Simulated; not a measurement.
SiC (P6_3mc), relaxed and computed with several functionals (plane waves, PAW).

```
functional  a (Å)   c (Å)  V (Å³/atom)  gap (eV)  ΔH_f (eV/atom)  highest Γ mode, no LO–TO term (cm⁻¹)  electron conductivity mass (mₑ)
----------  -----  ------  -----------  --------  --------------  ------------------------------------  -------------------------------
r²SCAN      3.078  40.291        10.33      2.34           -0.30                                   970                             0.40
PBE           ___     ___          ___       ___             ___                                   ___                              ___
LDA         3.059  40.033        10.14      1.93           -0.28                                   963                             0.41
```

Question: Complete the blanks.

Answer: 
- PBE, a (Å): 3.095
- PBE, c (Å): 40.502
- PBE, V (Å³/atom): 10.50
- PBE, gap (eV): 1.98
- PBE, ΔH_f (eV/atom): -0.20
- PBE, highest Γ mode, no LO–TO term (cm⁻¹): 934
- PBE, electron conductivity mass (mₑ): 0.41

Not the usual ambient phase: SiC, P6_3mc (Pearson symbol hP32). All cells were relaxed under the symmetry of their starts (and spin orders); stability against distortions was not tested throughout.

Potentials: the later of the program's two PAW sets.

The program is a plane-wave DFT code.

Formation energies count from the lowest solids of the elements computed at the same level, not from gases.
